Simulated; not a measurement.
**BaZn2Si2O7: O-17 NMR of the central transition**

Cell: a computed structure from the Materials Project (it need not be an observed phase), atoms as given.

Space group Cmcm (No. 63); a = 13.0847, b = 7.9984, c = 6.7117 Å.

| site | Wyckoff | site symmetry | x | y | z |
| --- | --- | --- | --- | --- | --- |
| Ba | 4c | m2m | 0.5000 | 0.7288 | 0.2500 |
| Zn | 8e | 2.. | 0.2758 | 0.0000 | 0.5000 |
| Si | 8g | ..m | 0.3813 | 0.7055 | 0.7500 |
| O11 | 8g | ..m | 0.8068 | 0.9632 | 0.2500 |
| O12 | 16h | 1 | 0.6309 | 0.1895 | 0.4555 |
| O16 | 4c | m2m | 0.5000 | 0.6195 | 0.7500 |

One atom of each set is listed; the run and its k-mesh use a cell of 24 atoms with edges of 7.67, 7.67, 6.71 Å.

Method: Kohn–Sham DFT, r2SCAN, plane waves and PAW, scalar-relativistic, 500 eV cutoff, Γ-centred 4×4×4 k-points, Fermi–Dirac smearing 0.02 eV.

O-17 has I = 5/2 and Q = -25.58 mb (Pyykkö 2018); at 11.7 T its Larmor frequency is ν₀ = 67.6 MHz. Only the quadrupole interaction is simulated: positions count from each site's isotropic chemical shift, and J coupling is left out, as are shift anisotropy and dipolar coupling, which fast spinning averages.

Question: Simulate the second-order pattern (fast magic-angle spinning, Gaussian broadening 0.05 kHz) of site O11 (1 Si at 1.66 Å, 2 Zn at 2.02 Å; also 1 Ba at 3.30 Å).

Answer: The calculation gives C_Q = 3.39 MHz and η = 0.44, so ν_Q = 0.509 MHz and the centre of gravity lies at -16.1 ppm (-1.09 kHz).

```json
{"offset (kHz)": "-2.779", "height": "0"}
{"offset (kHz)": "-2.707", "height": "0"}
{"offset (kHz)": "-2.634", "height": "5"}
{"offset (kHz)": "-2.562", "height": "8"}
{"offset (kHz)": "-2.489", "height": "8"}
{"offset (kHz)": "-2.417", "height": "8"}
{"offset (kHz)": "-2.344", "height": "9"}
{"offset (kHz)": "-2.272", "height": "9"}
{"offset (kHz)": "-2.199", "height": "9"}
{"offset (kHz)": "-2.127", "height": "9"}
{"offset (kHz)": "-2.054", "height": "13"}
{"offset (kHz)": "-1.982", "height": "28"}
{"offset (kHz)": "-1.909", "height": "31"}
{"offset (kHz)": "-1.837", "height": "34"}
{"offset (kHz)": "-1.764", "height": "36"}
{"offset (kHz)": "-1.692", "height": "39"}
{"offset (kHz)": "-1.619", "height": "44"}
{"offset (kHz)": "-1.547", "height": "54"}
{"offset (kHz)": "-1.474", "height": "97"}
{"offset (kHz)": "-1.402", "height": "90"}
{"offset (kHz)": "-1.329", "height": "72"}
{"offset (kHz)": "-1.256", "height": "66"}
{"offset (kHz)": "-1.184", "height": "64"}
{"offset (kHz)": "-1.111", "height": "63"}
{"offset (kHz)": "-1.039", "height": "64"}
{"offset (kHz)": "-0.966", "height": "66"}
{"offset (kHz)": "-0.894", "height": "71"}
{"offset (kHz)": "-0.821", "height": "83"}
{"offset (kHz)": "-0.749", "height": "100"}
{"offset (kHz)": "-0.676", "height": "76"}
{"offset (kHz)": "-0.604", "height": "65"}
{"offset (kHz)": "-0.531", "height": "58"}
{"offset (kHz)": "-0.459", "height": "53"}
{"offset (kHz)": "-0.386", "height": "50"}
{"offset (kHz)": "-0.314", "height": "47"}
{"offset (kHz)": "-0.241", "height": "44"}
{"offset (kHz)": "-0.169", "height": "41"}
{"offset (kHz)": "-0.096", "height": "11"}
{"offset (kHz)": "-0.024", "height": "0"}
{"offset (kHz)": "0.049", "height": "0"}
```


At this cell the r2SCAN pressure is -5 GPa, so with r2SCAN the cell would shrink if it were relaxed. The entry's cell may itself be off. The largest force is 0.4 eV/Å, so the atoms aren't at the calculated equilibrium and relaxing them would move these values.

The run took 3.8 min of wall time (3.8 min of CPU time) and 1.7 GiB at its peak, on 1 thread of Arm Neoverse V1 (aarch64; 8 cores open to the job, memory cap 2.5 GiB, no GPU), a shared host with a load of 0.8 a core.
